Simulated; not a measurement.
SnSe (Pnma), relaxed with PBE+D3(BJ) (plane waves, PAW): a = 11.5122 Å, b = 4.1743 Å, c = 4.3709 Å, α = 90.00°, β = 90.00°, γ = 90.00°.

- gap (eV) = 0.43
- ΔH_f (eV/atom) = -0.46
- electron conductivity mass (mₑ) = 0.13

**Question.** The same phase is relaxed and computed with LDA in the same code. What are the cell and these values now?

**Answer.** a = 11.3326 Å, b = 4.1173 Å, c = 4.3129 Å, α = β = γ = 90.00°.

* **gap (eV)**: 0.33
* **ΔH_f (eV/atom)**: -0.43
* **electron conductivity mass (mₑ)**: 0.100

Weakly bound layers, chains or molecules computed without a dispersion correction, so cells and soft constants are ill determined: SnSe, Pnma (Sn on 4c, Se on 4c) with LDA. All cells were relaxed under the symmetry of their starts (and spin orders); stability against distortions was not tested throughout. Spin–orbit coupling is left out wherever it is not named.

Potentials: the earlier of the program's two PAW sets. The files were generated under PBE; for other functionals the program regenerates the frozen cores, and for LDA and PBEsol the local potential too.

The program is a plane-wave DFT code.

Formation energies count from the lowest solids of the elements computed at the same level, not from gases.
